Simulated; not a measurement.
Li2CeP2:
```
CELL_PARAMETERS angstrom
      4.15187     0.00000     0.00000
     -2.07594     3.59563     0.00000
      0.00000     0.00000     6.65645
ATOMIC_POSITIONS crystal
  Li 0.66667 0.33333 0.37877
  Li 0.33333 0.66667 0.62123
  Ce 0.00000 0.00000 0.00000
  P  0.66667 0.33333 0.76872
  P  0.33333 0.66667 0.23128
```

Relaxed with r²SCAN.

**Question.** Map the valence electron density (e/Å³), cut off at 0.6 on the plane through (0.667, 0.333, 0.379) spanned by u = [0, 0, 1] and v = [1, -1, 0] in lattice vectors, from r²SCAN (plane waves, PAW).

**Answer.** x is the fraction of u, y of v (the angle between them is 90°; rows are the nearest grid lines); atoms in the plane: Li at (0.00, 0.00), Li at (0.24, 0.67), Ce at (0.62, 0.33), P at (0.39, 0.00), P at (0.85, 0.67).
```
|@@@+.:-+#@@+. :#@@#=:..      .+@@@|
|@@%...:=*@@@#*%@@@*-:..     ...%@@|
|+-....:-+#@@@@@@@#+-:...........-+|
|...  ..:-=+*###*+=-:....:::---:::.|
|:... ...::-==+==-::....::-==+==-::|
|=:... ......:::......::=+#@@@@@#+=|
|+-:....-+-...........:-+#@@@@@@@#+|
|#=-:.-@@@@@-.      ..:=*@@%-.:#@@#|
|#=-:.-@@@@@-.      ..:=*@@%-.:#@@#|
|*=:...#@@@%..      ..:=*@@@%*#@@@*|
|-:..    .............:-=*%@@@@@#+-|
|:..        ........::--=+*####*+-:|
|.           ....-=#@@@@@#+=---::..|
|            ...:+@@@@@@@@*=::.... |
|             .:*@@@@@@@@@@*:.     |
|             .-#@@@@  @@@@#-.     |
|             .-#@@@@  @@@@#-.     |
|           ...:=@@@@@@@@@@=:.     |
|         ....::=*@@@@@@@@+:...    |
|       ..:-==++++++**+=-:......   |
|      ..:-+*####*+=--::........   |
|+-....:-+#@@@@@@@#+-:..     ....-+|
|@@#...:=*@@@#*%@@@*=:..      ..%@@|
|@@@+.:-+#@@+. :#@@#=:..      .+@@@|
```
Scale: ten equal steps from 0.000 (start of ' ') to 0.600 (end of '@'), in the order ' .:-=+*#%@'; x runs from 0.000 to 1.00, y from 0.000 (bottom) to 1.00 (top).

The density is the valence pseudo-density with augmentation charge, so density and ELF within about 1 Å of a nucleus are not all-electron values.

Space group P-3m1. The first step of the workflow began from a Materials Project structure, measured or hypothetical; the Crystallography Open Database copy checked does not list it. Its standing as an ambient phase is unchecked. The cell was relaxed with r²SCAN under the symmetry of its start; of distortions, only those at the zone centre were tested. The run is not spin-polarised. The 4f shell is in the valence. No Hubbard U is applied. Scalar-relativistic: spin–orbit coupling is off unless named, which matters more the heavier the elements.

Potentials: the later of the program's two PAW sets.
